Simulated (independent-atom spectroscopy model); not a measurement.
**X-ray reflectivity of SiO₂ / Si**

Model calculation of the specular X-ray reflectivity by Parratt recursion with Névot-Croce roughness and Henke factors; no beam divergence or background; θ is the grazing angle of incidence, not 2θ. Photon energy 8047.8 eV; layers from the top.

```csv
layer,density (g/cm³),thickness (nm),roughness of its top (nm)
SiO₂,2.19,1.79,0.6
Si,2.33,substrate,0.6
```

(θ (°), log₁₀ R): (0.100, -0.01), (0.150, -0.02), (0.200, -0.04), (0.250, -0.85), (0.300, -1.43), (0.350, -1.81), (0.400, -2.12), (0.450, -2.38), (0.500, -2.61), (0.550, -2.82), (0.600, -3.01), (0.650, -3.18), (0.700, -3.35), (0.750, -3.51), (0.800, -3.66), (0.850, -3.80), (0.900, -3.94), (0.950, -4.07), (1.000, -4.20), (1.050, -4.32), (1.100, -4.45), (1.150, -4.56), (1.200, -4.68), (1.250, -4.79), (1.300, -4.90), (1.350, -5.01), (1.400, -5.12), (1.450, -5.22), (1.500, -5.32), (1.550, -5.43), (1.600, -5.53), (1.650, -5.62), (1.700, -5.72), (1.750, -5.82), (1.800, -5.92), (1.850, -6.02), (1.900, -6.11), (1.950, -6.21), (2.000, -6.31), (2.050, -6.41), (2.100, -6.51), (2.150, -6.61), (2.200, -6.72), (2.250, -6.82), (2.300, -6.93), (2.350, -7.04), (2.400, -7.15), (2.450, -7.26), (2.500, -7.37), (2.550, -7.48)

The reflectivity stays below one half from 0.25° on. Away from its ends the grid shows no minima deeper than 0.02 in log₁₀ R, and log₁₀ R is -7.5 at 2.55°.
